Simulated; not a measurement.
TiPbO3 (tetragonal-perovskite type, space group P4mm)

```xyz
5
Lattice="3.8419 0.0000 0.0000 0.0000 3.8419 0.0000 0.0000 0.0000 4.4871" Properties=species:S:1:pos:R:3 pbc="T T T"
Ti     1.9210     1.9210     2.1316
Pb     0.0000     0.0000     0.1059
O      1.9210     1.9210     3.8729
O      1.9210     0.0000     1.6697
O      0.0000     1.9210     1.6697
```

Two coordinates are scanned: the volume, and the ratio of the stretch along z (the conventional c axis) to the stretch across it. Atoms keep their fractional coordinates.

These are r2SCAN (plane waves to 500 eV, PAW, scalar-relativistic) values and carry that method's errors. k mesh 9×9×8 (Γ-centred), Fermi-Dirac smearing 0.05 eV. Compression counts positive. Points where atoms come too close for the PAW data are left out (x in tables, blank in figures). As the atoms are clamped, bonds stretch with the cell, which overstates energies and stresses. Spin-orbit coupling is left out, though Pb is heavy. TiPbO3 is run without spin polarisation. TiPbO3 was relaxed with its symmetry unable to fall.

At one point of the scan the stress tensor (GPa) is:

```
   12.9      0.0      0.0
    0.0     12.9      0.0
    0.0      0.0      0.0
```

Which point is it?
A) V/V₀ = 0.960, (c/a)/(c/a)₀ = 1.080
B) V/V₀ = 0.960, (c/a)/(c/a)₀ = 1.040
C) V/V₀ = 0.960, (c/a)/(c/a)₀ = 1.000
D) V/V₀ = 1.000, (c/a)/(c/a)₀ = 1.040

A, V/V₀ = 0.960, (c/a)/(c/a)₀ = 1.080

(Under strain, the slope of the energy per volume gives the stress and its curvature an elastic modulus.)
